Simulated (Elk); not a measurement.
# Compton profiles of ScPd (Pm-3m)

```xyz
2
Lattice="3.2830 0.0000 0.0000 0.0000 3.2830 0.0000 0.0000 0.0000 3.2830" Properties=species:S:1:pos:R:3 pbc="T T T"
Sc    1.6415    1.6415    1.6415
Pd    0.0000    0.0000    0.0000
```

Computed, not measured; unless marked otherwise by LDA, all-electron APW+lo in Elk 11.2.3 with local patches, scalar-relativistic. k mesh 8×8×8, Fermi-Dirac smearing of 0.027 eV, RKmax 7.5. Cell and positions are as listed in the database, not relaxed.

The momentum density of the 29 electrons in bands (cores left out) is summed up to 8 bohr⁻¹ and integrated over planes: J(p) = ∬ ρ(p) d²p⊥, in electrons a cell per bohr⁻¹, impulse approximation, no correlation correction.

What are the directional profiles (Cartesian directions)?

```json
{"p (bohr⁻¹)": "0.00", "J[100]": "10.039", "J[110]": "10.401", "J[111]": "10.364"}
{"p (bohr⁻¹)": "0.25", "J[100]": "9.690", "J[110]": "9.787", "J[111]": "9.924"}
{"p (bohr⁻¹)": "0.50", "J[100]": "9.188", "J[110]": "8.697", "J[111]": "8.668"}
{"p (bohr⁻¹)": "0.75", "J[100]": "7.325", "J[110]": "7.379", "J[111]": "7.353"}
{"p (bohr⁻¹)": "1.00", "J[100]": "6.048", "J[110]": "6.081", "J[111]": "6.024"}
{"p (bohr⁻¹)": "1.25", "J[100]": "4.658", "J[110]": "4.727", "J[111]": "4.692"}
{"p (bohr⁻¹)": "1.50", "J[100]": "3.693", "J[110]": "3.551", "J[111]": "3.667"}
{"p (bohr⁻¹)": "1.75", "J[100]": "2.554", "J[110]": "2.606", "J[111]": "2.565"}
{"p (bohr⁻¹)": "2.00", "J[100]": "1.907", "J[110]": "1.901", "J[111]": "1.878"}
{"p (bohr⁻¹)": "2.25", "J[100]": "1.373", "J[110]": "1.381", "J[111]": "1.364"}
{"p (bohr⁻¹)": "2.50", "J[100]": "1.022", "J[110]": "0.974", "J[111]": "1.012"}
{"p (bohr⁻¹)": "2.75", "J[100]": "0.658", "J[110]": "0.681", "J[111]": "0.695"}
{"p (bohr⁻¹)": "3.00", "J[100]": "0.482", "J[110]": "0.492", "J[111]": "0.473"}
{"p (bohr⁻¹)": "3.25", "J[100]": "0.360", "J[110]": "0.360", "J[111]": "0.357"}
{"p (bohr⁻¹)": "3.50", "J[100]": "0.290", "J[110]": "0.274", "J[111]": "0.275"}
{"p (bohr⁻¹)": "3.75", "J[100]": "0.211", "J[110]": "0.217", "J[111]": "0.223"}
{"p (bohr⁻¹)": "4.00", "J[100]": "0.172", "J[110]": "0.175", "J[111]": "0.173"}
```

How many electrons have |p| along the first direction under 4 bohr⁻¹?

Twice the area under J[100] is 27.28 (the cutoff trims the planes, and the coarse grid in p adds an error of a per cent or so) of 29; the rest lies at higher momentum, in the tails that orthogonality to the cores and any tightly bound shells give, or beyond the cutoff.

Known limits: this read-out of Elk was held against a second program or published values on a few crystals only; momentum cutoff trims the tails of tight shells; anisotropy of a metal carries mesh noise.

The Elk run behind this (2 atoms in its input, one SCF iteration) took 52 s of wall time on one thread of Intel Xeon Platinum 8488C (Sapphire Rapids). The command was `OMP_NUM_THREADS=1 elk`. The host was shared with other jobs, which can slow a run.
